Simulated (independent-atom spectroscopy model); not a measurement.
# Core-loss edges of LiZnPO₄

Material: LiZnPO₄, density 3.202 g/cm³ (from a DFT-relaxed cell). Calculated core-loss signals from Born partial cross sections, each subshell integrated from its own tabulated edge; fine structure, white lines and giant resonances are missing. The tabulated P 2p energy lies about 5 eV above that of elemental phosphorus, near the values of phosphates. Listed are K, p, d and f edges from 35 to 3200 eV; where a pair is split by more than 0.35 of the window only the lower edge is given, and overlap of windows is ignored.

Conditions: 80 keV beam, collection semi-angle 20 mrad, window 100 eV.

```csv
edge (eV),assignment,relative intensity,cross section (b)
55,Li K,100.0,117000
89,"Zn M2,3",27.1,31800
135,"P L2,3",87.4,103000
532,O K,7.6,2230
1022,"Zn L2,3",1.3,1470
2146,P K,0.042,49.9
```

**Question.** How do the shares of the listed intensity compare with the atomic fractions?

**Answer.** Li: 44.8 % of the intensity, 14.3 % of the atoms; P: 39.2 % of the intensity, 14.3 % of the atoms; Zn: 12.7 % of the intensity, 14.3 % of the atoms; O: 3.4 % of the intensity, 57.1 % of the atoms. Partial cross sections fall steeply with edge energy.
